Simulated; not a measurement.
Starting cell, hypothetical HfO2 (CdI2 type):

```xyz
6
Lattice="6.4664 0.0000 0.0000 -1.6166 2.8000 0.0000 0.0000 0.0000 4.8256" Properties=species:S:1:pos:R:3 pbc="T T T"
Hf     0.0000     0.0000     0.0000
Hf     3.2332     0.0000     0.0000
O      0.0000     1.8667     0.9595
O      3.2332     1.8667     0.9595
O      1.6166     0.9333     3.8662
O      4.8498     0.9333     3.8662
```

A phonon eigenvector at M = (0.5, 0.0, 0.0) is frozen into this cell: atom i moves by Q times the vector below, so Q is the largest atomic displacement, in Å. The cell is held. (q is in reciprocal vectors of the primitive cell; the cell shown is doubled to hold the pattern.)

| atom | x | y | z |
|---|---|---|---|
| Hf1 | -0.049 | -0.028 | -0.009 |
| Hf2 | 0.049 | 0.028 | 0.009 |
| O3 | -0.429 | -0.247 | 0.869 |
| O4 | 0.429 | 0.247 | -0.869 |
| O5 | 0.429 | 0.247 | -0.869 |
| O6 | -0.429 | -0.247 | 0.869 |

Computed with r2SCAN (plane waves to 500 eV, PAW, scalar-relativistic). k mesh 6×12×7 (Γ-centred), Fermi-Dirac smearing 0.05 eV. The energy includes the smearing's −TS. Compression counts positive. HfO2 is run without spin polarisation. HfO2 was placed on the CdI2 prototype; in this space group it isn't among the measured cells at hand, so it is a hypothetical phase, unless it forms under other conditions; bulk HfO2 is monoclinic (space group No. 14) at ambient conditions, and its cubic fluorite phase (No. 225) forms at high temperature. HfO2 was relaxed with its symmetry unable to fall. Spin-orbit coupling is left out, though Hf is heavy. The PAW data are the program's earlier set. ΔE is measured from the undisplaced structure.

```csv
Q (Å),ΔE (meV/cell),P (GPa),−dE/dQ from forces (eV/Å)
-0.100,[?],0.96,6.292
-0.083,217,0.66,5.224
-0.067,[?],[?],4.168
-0.050,78,0.24,3.119
-0.033,[?],0.11,2.075
-0.017,9,0.03,1.037
0.000,0,0.00,0.000
0.017,9,0.03,-1.037
0.033,[?],0.11,-2.075
0.050,78,0.24,-3.119
0.067,[?],[?],-4.168
0.083,217,0.66,-5.224
0.100,[?],0.96,-6.292
```

Fill in the missing entries.


- -0.100, ΔE (meV/cell): 313
- -0.067, ΔE (meV/cell): 139
- -0.067, P (GPa): 0.42
- -0.033, ΔE (meV/cell): 35
- 0.033, ΔE (meV/cell): 35
- 0.067, ΔE (meV/cell): 139
- 0.067, P (GPa): 0.42
- 0.100, ΔE (meV/cell): 313

(For displaced atoms, the force is minus the slope of the energy, and its curvature is a force constant, which sets phonon frequencies.)
